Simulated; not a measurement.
InAgO$_{2}$:
```cif
data_Ag3In3O6
_chemical_formula_sum 'In3 Ag3 O6'
_space_group_name_H-M_alt 'R-3m :H'
_space_group_IT_number 166
_space_group_name_Hall '-R 3 2"'
_cell_length_a 3.33756
_cell_length_b 3.33756
_cell_length_c 19.08193
_cell_angle_alpha 90.000
_cell_angle_beta 90.000
_cell_angle_gamma 120.000
loop_
_atom_site_label
_atom_site_type_symbol
_atom_site_symmetry_multiplicity
_atom_site_Wyckoff_symbol
_atom_site_fract_x
_atom_site_fract_y
_atom_site_fract_z
_atom_site_occupancy
In1 In 3 b 0.00000 0.00000 0.50000 1
Ag1 Ag 3 a 0.00000 0.00000 0.00000 1
O1 O 6 c 0.00000 0.00000 0.11003 1
```
(The calculation used a cell of 4 atoms; values per cell refer to that cell.)

Relaxed with PBE.

Which orbitals make up the states near the band edges at the PBE level (PAW)?

Top 1 eV of the valence band: O 2p 49 %, Ag 4d 40 %, Ag 5s 8 %. Bottom 1 eV of the conduction band: In 5s 23 %, Ag 5s 21 %, O 2s 21 %, O 2p 16 %, Ag 4d 15 %. Projections are on Löwdin-orthogonalised atomic valence shells; empty p or d shells of many metals are not among them.

Tabulate the density of states.

States/eV per cell of 4 atoms, in 0.25 eV bins, energy from the valence-band maximum.

```
E (eV)  total  O 2p  Ag 4d  In 5s
------  -----  ----  -----  -----
-7.85    0.00  0.00   0.00   0.00
-7.60    0.00  0.00   0.00   0.00
-7.35    0.00  0.00   0.00   0.00
-7.10    0.00  0.00   0.00   0.00
-6.85    0.00  0.00   0.00   0.00
-6.60    0.00  0.00   0.00   0.00
-6.35    0.00  0.00   0.00   0.00
-6.10    0.00  0.00   0.00   0.00
-5.85    3.72  2.12   0.56   0.77
-5.60    3.06  1.80   0.32   0.73
-5.35    1.19  0.71   0.18   0.15
-5.10    1.65  1.01   0.32   0.11
-4.85    1.68  1.05   0.33   0.08
-4.60    1.53  0.97   0.30   0.05
-4.35    2.58  1.54   0.67   0.06
-4.10    3.27  1.90   0.92   0.07
-3.85    2.97  1.72   0.85   0.05
-3.60    3.43  1.96   1.08   0.03
-3.35    4.37  2.12   1.82   0.03
-3.10    9.07  2.32   5.85   0.02
-2.85    6.03  1.59   4.14   0.02
-2.60    5.87  1.80   3.75   0.04
-2.35    5.58  1.61   3.72   0.03
-2.10    6.94  2.33   4.24   0.05
-1.85    4.83  2.16   2.30   0.05
-1.60    4.08  2.25   1.49   0.03
-1.35    4.16  2.37   1.41   0.02
-1.10    3.62  2.05   1.26   0.01
-0.85    3.57  2.11   1.17   0.00
-0.60    1.80  0.91   0.68   0.00
-0.35    1.43  0.47   0.73   0.00
-0.10    1.55  0.57   0.77   0.00
0.15     0.00  0.00   0.00   0.00
0.40     0.02  0.00   0.00   0.01
0.65     0.06  0.01   0.01   0.01
0.90     0.09  0.01   0.01   0.02
1.15     0.12  0.02   0.02   0.03
1.40     0.17  0.04   0.02   0.03
1.65     0.22  0.05   0.02   0.04
1.90     0.29  0.07   0.03   0.05
2.15     0.34  0.09   0.03   0.05
2.40     0.42  0.11   0.04   0.05
2.65     0.53  0.14   0.05   0.05
2.90     0.79  0.19   0.08   0.04
3.15     1.37  0.29   0.13   0.03
3.40     1.45  0.26   0.10   0.03
3.65     1.08  0.17   0.05   0.05
3.90     0.80  0.14   0.03   0.07
4.15     0.73  0.15   0.03   0.11
4.40     0.79  0.19   0.02   0.17
4.65     1.23  0.32   0.03   0.38
4.90     2.26  0.62   0.04   0.89
```

The workflow started from a Materials Project entry (that database holds measured and hypothetical structures alike); the Crystallography Open Database files this formula in space group No. 166, but the cells were not matched. Its standing as an ambient phase is unchecked. The cell was relaxed with PBE under the symmetry of its start; its stability against distortions is not shown here. The run is not spin-polarised. Spin–orbit coupling is left out wherever it is not named.

Potentials: the later of the program's two PAW sets.
